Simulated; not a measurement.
C:
```xyz
18
Lattice="9.4067 0.0000 0.0000 -4.7033 8.1464 0.0000 0.0000 0.0000 26.0000" Properties=species:S:1:pos:R:3 pbc="T T F"
C      1.4230     0.0000    13.0000
C      0.7115     1.2323    13.0000
C     -0.7115     1.2323    13.0000
C      7.9837     0.0000    13.0000
C      3.9919     6.9141    13.0000
C     -3.9919     6.9141    13.0000
C      2.8142     0.0000    13.0000
C      1.4071     2.4372    13.0000
C     -1.4071     2.4372    13.0000
C      6.5925     0.0000    13.0000
C      3.2962     5.7093    13.0000
C     -3.2962     5.7093    13.0000
C      4.0362     0.0000    13.0000
C      2.0181     3.4955    13.0000
C     -2.0181     3.4955    13.0000
C      5.3705     0.0000    13.0000
C      2.6852     4.6510    13.0000
C     -2.6852     4.6510    13.0000
```
Free-standing layer in the xy plane with vacuum along z and no interaction between images.

Relaxed with r²SCAN+D4.

### Question
All from r²SCAN+D4 (plane waves, PAW), unless another level is named. Give the ionisation potential (Kohn–Sham).

### Answer
5.48 eV.

### Question
And the electron effective mass, in the valley at Γ?

### Answer
band 1: 0.095 mₑ; band 2: 0.073 mₑ.

### Question
And the HSE06 ionisation potential?

### Answer
5.74 eV.

### Question
Next, the band gap?

### Answer
0.59 eV (direct).

### Question
Next, the HSE06 gap on the r²SCAN+D4 cell?

### Answer
0.97 eV.

Space group P6/mmm (graphdiyne-type). The layer was typed in or built on a layer type; whether it exists free-standing was not checked. It is flat by the symmetry kept. Symmetry was held in the r²SCAN+D4 relaxation; whether a distortion lowers the energy is not shown.

Potentials: the later of the program's two PAW sets.
